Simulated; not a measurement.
An input:

Input:
```yaml
crystal:
  lattice:
    - [5.1140123558, 1.8164316386, 0.0]
    - [-5.1140123558, 1.8164316386, 0.0]
    - [-4.1945080861, 0.0, 7.1418991945]
  atoms:
    - { symbol: Ta, position: [0.8492896822, 0.1507103178, 0.8116800351] }
    - { symbol: Ta, position: [0.1507103178, 0.8492896822, 0.1883199649] }
    - { symbol: Sb, position: [0.1479414095, 0.8520585905, 0.5344720281] }
    - { symbol: Sb, position: [0.8520585905, 0.1479414095, 0.4655279719] }
    - { symbol: Sb, position: [0.4051808042, 0.5948191958, 0.113627] }
    - { symbol: Sb, position: [0.5948191958, 0.4051808042, 0.886373] }
kpoints:
  mp_grid: { grid: [12, 12, 6] }
basis: { xc_grid: 2 }
hamiltonian:
  xc: pbesol
  pseudopotentials: { kind: paw }
scf:
  occupations: { method: gaussian, width: 0.05 }
relax:
  f_tol: 0.002
  max_steps: 60
  cell: { stress_tol: 0.008 }
output: { eigenvalues: true }
```

Q: How many symmetry operations and irreducible k-points will the run report?

A: 4 operations, 242 of 864 k-points.

Q: With a cutoff of 420 eV, how many plane waves at Γ?

A: 2569.

It took about 8 core-minutes (a rough figure) on shared server cores.

Space group C2/m. The workflow started from a Materials Project entry (that database holds measured and hypothetical structures alike); the Crystallography Open Database copy checked does not list it. Whether it is the stable phase at ambient conditions was not checked. The PBEsol relaxation kept the symmetry of its start; whether a distortion lowers the energy is not shown. The run is not spin-polarised. Scalar-relativistic: spin–orbit coupling is off unless named, which matters more the heavier the elements.

Potentials: the later of the program's two PAW sets.

The program is a plane-wave DFT code.
